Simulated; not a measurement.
# How far is this BeB2 from the hull?

These are results of DFT PBE, scalar-relativistic, plane waves, PAW, not measurements. Settings: cutoff 420 eV, Γ-centred meshes spaced at most about 0.3 Å⁻¹, and about 0.25 Å⁻¹ or finer for metals (2π included), Gaussian smearing. No spin polarisation.

Formation energies are uncorrected and refer to the elements' standard structures at the same level.

All energies are static (0 K, no zero-point motion).

The competitors are the elements and 3 reference phases of this chemical system (from databases or known types: Be2B, Be4B, BeB2), relaxed at the same level; other known phases may be missing.

The candidate was reached from: a relaxed cell, shaken at random and relaxed again.

```xyz
6
Lattice="1.4850 -3.0238 0.0000 1.4850 3.0238 0.0000 0.0000 0.0000 5.1293" Properties=species:S:1:pos:R:3 pbc="T T T"
Be    1.4850   -0.5373    1.2823
Be    1.4850    0.5373    3.8470
B     1.4850   -1.3774    4.6720
B     1.4850    1.3774    2.1073
B     1.4850    1.3774    0.4573
B     1.4850   -1.3774    3.0220
```

The lowest competing mixture at this composition:

```csv
phase,space group,source,share of atoms,ΔE_f (eV/atom)
B,-,element,0.5833,0.000
Be4B,P4/nmm (No. 129),COD,0.4167,-0.016
```

Question: What are the hull's energy here, the candidate's formation energy and its margin?

Answer: The hull lies at -0.007 eV/atom, the weighted sum of the last column. The candidate has -0.099 eV/atom, which is 92 meV/atom below it (93 meV/atom from unrounded values). The candidate matches no cell in the subsets of the Crystallography Open Database and the Materials Project at hand. So it is stable against the phases compared, though an unlisted phase or errors of the functional could undo that. Checks: no imaginary mode at Γ (other wave vectors untested). It holds B–B nets (shortest 1.65 Å).
